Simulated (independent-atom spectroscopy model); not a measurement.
Calculated: angle-resolved photoelectron peak ratio of a uniform film on a substrate, with effective attenuation lengths from TPP-2M inelastic mean free paths (nominal band gaps) corrected for elastic scattering by the single-scattering albedo, Dirac-Hartree-Slater cross sections, magic-angle geometry in the dipole approximation. Angles are from the surface normal. Film CuO (5.57 g/cm³) on GaN (6.15 g/cm³), photon energy 9251.7 eV, peaks Cu 1s (film) and Ga 2s (substrate).

Attenuation lengths: 0.591 nm for the film peak in the film, 9.91 nm for the substrate peak in the film and 9.61 nm in the substrate.

Q: The model is R = R∞·[1 − exp(−d/(L_f cos θ))]/exp(−d/(L_s cos θ)), with L_f and L_s the lengths of the film and substrate peaks in the film, and R∞ = 0.6567 the ratio of the two bulk signals. How thick is the film?

| emission angle (°) | film/substrate ratio |
| --- | --- |
| 0 | 0.644 |
| 10 | 0.648 |
| 20 | 0.661 |
| 30 | 0.683 |
| 40 | 0.715 |
| 45 | 0.735 |
| 50 | 0.759 |
| 55 | 0.788 |

A: d = 1.2 nm. At normal emission 1 − exp(−d/L_f) = 0.869 and exp(−d/L_s) = 0.886, which gives R ≈ 0.644.
